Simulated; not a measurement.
Input file:

```yaml
crystal:
  lattice:
    - [3.5052356969, -0.032692819, 0.0182726351]
    - [-0.0448133548, 5.0246186752, -0.0708293239]
    - [0.0210003188, -0.0822051718, 5.8326002296]
  atoms:
    - { symbol: Cd, position: [0.7472173341, 0.7662128372, 0.7377986739] }
    - { symbol: Cd, position: [0.2754472394, 0.2677031295, 0.2554315476] }
    - { symbol: H, position: [0.7297248878, 0.685298136, 0.264358447] }
    - { symbol: H, position: [0.2430467826, 0.1760880467, 0.7534419835] }
    - { symbol: O, position: [0.2323564424, 0.0209812396, 0.6182332105] }
    - { symbol: O, position: [0.7473500494, 0.524609957, 0.3750858533] }
    - { symbol: F, position: [0.2783674174, 0.4555875124, 0.8881123068] }
    - { symbol: F, position: [0.7464870135, 0.9835191415, 0.1075362005] }
basis:
  ecutwfc: 420
kpoints:
  mp_grid: { grid: [8, 6, 6] }
hamiltonian:
  xc: pbe
scf:
  occupations: { method: gaussian, width: 0.02 }
output:
  forces: true
  stress: true
  eigenvalues: true
```

Launched with
```bash
dft run input.yaml --threads 1 --pin off --max-ram 2560MiB --backend cpu --events-out ev --progress --plain --runs-dir out
```

Method: DFT PBE, scalar-relativistic, plane waves, PAW.

From the run's log, abridged (iterations and final results):

```
SCF iter   1: F=—  HF=-19293.359826 eV  |F-HF|=—  |Δ(HF+E_count)|=         —  Δρ=2.04e-3  dr2=3.81e-3  ethr=1.77e-3  ⟨swp⟩=6.0  Hψ=22488  notcnv=0  defer=13
SCF iter   2: F=—  HF=-19293.361263 eV  |F-HF|=—  |Δ(HF+E_count)|=   1.44e-3  Δρ=1.23e-3  dr2=6.96e-4  ethr=5.61e-6  ⟨swp⟩=2.0  Hψ=11627  notcnv=0  defer=511
SCF iter   3: F=—  HF=-19293.361349 eV  |F-HF|=—  |Δ(HF+E_count)|=   8.57e-5  Δρ=5.29e-4  dr2=2.23e-4  ethr=1.02e-6  ⟨swp⟩=2.0  Hψ=9109  notcnv=0  defer=363
automatic band count: iteration 3 solves 41 bands in place of 42: the levels show a gap, and the empty bands left out lie too high to hold charge; the band table lists the bands solved (type scf.n_extra_bands for more)
SCF iter   4: F=—  HF=-19293.361423 eV  |F-HF|=—  |Δ(HF+E_count)|=   7.41e-5  Δρ=1.02e-4  dr2=1.30e-5  ethr=3.29e-7  ⟨swp⟩=2.0  Hψ=9257  notcnv=0  defer=363
SCF iter   5: F=—  HF=-19293.361375 eV  |F-HF|=—  |Δ(HF+E_count)|=   4.79e-5  Δρ=8.15e-5  dr2=5.87e-6  ethr=1.91e-8  ⟨swp⟩=2.0  Hψ=9257  notcnv=0  defer=363
SCF iter   6: F=—  HF=-19293.361376 eV  |F-HF|=—  |Δ(HF+E_count)|=   3.44e-7  Δρ=2.83e-5  dr2=8.04e-7  ethr=8.64e-9  ⟨swp⟩=2.0  Hψ=9257  notcnv=0  defer=363
SCF iter   7: F=-19293.361376 eV  HF=-19293.361376 eV  |F-HF|=7.05e-8  |Δ(HF+E_count)|=   2.65e-7  Δρ=6.96e-6  dr2=6.43e-8  ethr=1.47e-10  ⟨swp⟩=8.0  Hψ=26110  notcnv=0
SCF 1 converged in 7 iterations: F = -19293.361376 eV  dr2 = 6.43e-8
SCF converged after 7 iterations
Free energy (F): -19293.361376 eV
Harris-Foulkes:  -19293.361376 eV  (|F-HF|=7.05e-8)
Internal energy: -19293.361376 eV  (E = F + TS)
E sigma→0 (E₀):  -19293.361376 eV
Fermi energy:    5.626656 eV
--- Per-component energies (eV) ---
  E_band       = -1132.004074
  E_kinetic    = 1791.614102
  E_local      = -9276.053884  (includes V_loc(G=0)·N_el)
  E_nonlocal   = 317.763549
  E_hartree    = 4089.898349
  E_xc         = -673.704789
  E_vxc        = -852.579546  (∫ρ·V_xc dr)
  E_paw        = -8889.090714  (= ΣΔE_a)
  E_vpaw       = -1292.545203  (= ΣTr[D̂ρ^β])
  E_aug_tail   = 0.006786  (compensation charges beyond the density's cutoff)
  E_ewald      = -6653.794774
  E_smearing   =  0.000000  (= −TS)
--- Forces (eV/Å), atoms counted from 1 ---
  atom   1  Cd    -0.23663206    -0.10225065    -0.55276444
  atom   2  Cd    -0.63905792    -0.24614339     0.57225312
  atom   3  H      0.35342758    -1.50906315     1.43328279
  atom   4  H     -0.03898470    -1.50746746    -2.31472986
  atom   5  O      0.31177117     1.42766914     2.04903116
  atom   6  O      0.17023653     1.65671466    -1.21632539
  atom   7  F     -0.01792799     0.36197165     0.02621418
  atom   8  F      0.09718589    -0.08132135     0.00301622
--- Stress (GPa, compression-positive) ---
       -2.259380       1.265457      -0.031226
        1.265457      -7.823610       0.851678
       -0.031226       0.851678      -8.614715
  P = ⅓ Tr σ = -6.2326 GPa (-62.326 kbar)
--- Band table (eV; the first three rows and the last of 148) ---
  k-point 0: bands = ["-95.0186", "-94.9543", "-56.1308", "-56.1189", "-56.0855", "-56.0690", "-56.0553", "-56.0278", "-16.5500", "-16.3962", "-12.3243", "-11.8154", "-1.8424", "-1.7580", "-1.4087", "-1.3457", "-1.3123", "-1.0756", "-0.9204", "-0.9076", "-0.8512", "-0.8075", "0.4393", "0.5922", "1.2591", "1.6677", "2.1948", "2.4774", "2.6330", "2.8337", "3.2446", "4.5144", "4.5640", "4.8565", "6.3614", "10.6788", "12.2644", "12.6489", "14.6724", "14.9779", "15.8102"]
  k-point 1: bands = ["-95.0186", "-94.9543", "-56.1308", "-56.1189", "-56.0855", "-56.0690", "-56.0553", "-56.0278", "-16.5485", "-16.3967", "-12.3272", "-11.8151", "-1.8110", "-1.7211", "-1.4044", "-1.3244", "-1.3042", "-1.0923", "-0.9452", "-0.9156", "-0.8747", "-0.8556", "0.3435", "0.6568", "1.2397", "1.8191", "2.2202", "2.5046", "2.6249", "2.8004", "3.0651", "4.4641", "4.5403", "4.8678", "6.6728", "10.3019", "12.3825", "12.9761", "14.4407", "15.2175", "15.5435"]
  k-point 2: bands = ["-95.0186", "-94.9543", "-56.1308", "-56.1189", "-56.0855", "-56.0689", "-56.0553", "-56.0278", "-16.5456", "-16.3975", "-12.3329", "-11.8144", "-1.7390", "-1.6320", "-1.3968", "-1.3099", "-1.2469", "-1.1363", "-1.0458", "-0.9695", "-0.9298", "-0.8735", "0.2480", "0.6485", "1.3096", "2.1087", "2.2695", "2.4978", "2.5917", "2.6186", "2.9320", "4.3013", "4.4931", "4.8851", "7.4518", "9.4519", "12.8786", "13.4275", "14.2209", "14.7370", "15.7507"]
  k-point 147: bands = ["-95.0185", "-94.9541", "-56.1318", "-56.1187", "-56.0880", "-56.0687", "-56.0550", "-56.0318", "-16.4619", "-16.3990", "-12.2507", "-11.7664", "-1.5101", "-1.4846", "-1.2964", "-1.2231", "-1.1201", "-1.1011", "-1.0272", "-0.9660", "-0.8678", "-0.8166", "0.7022", "0.7497", "0.9927", "1.2093", "2.1097", "2.1812", "2.4447", "2.7244", "3.1997", "3.2352", "4.1694", "4.1817", "10.2584", "10.5267", "12.8800", "13.1273", "13.2761", "13.8499", "14.5238"]
```

Self-consistency was reached.

The run took 52 s on 1 thread of Intel(R) Xeon(R) Processor @ 2.70GHz (shared host), peak memory 0.67 GiB.